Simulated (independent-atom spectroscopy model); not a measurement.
## Electron backscattering and penetration of KGdC₂O₆

Material: KGdC₂O₆, density 3.768 g/cm³ (from a DFT-relaxed cell). Monte Carlo simulation with 6000 electron tracks, free-atom Dirac elastic cross sections and the Joy-Luo stopping power; no straggling, secondaries or channelling.

Beam tilt 0° from the normal.

```tsv
beam (keV)	backscatter coefficient	mean exit energy / beam energy	depth holding 99 % of tracks (nm)	median deposition depth (nm)	radius holding 90 % of exits (nm)
10	0.27	0.68	790	250	410
15	0.28	0.69	1500	490	840
20	0.29	0.69	2400	770	1400
```

Run: 1.5 s of CPU time on 1 thread of Intel(R) Xeon(R) Processor @ 2.60GHz (shared host), peak memory 0.87 GiB.
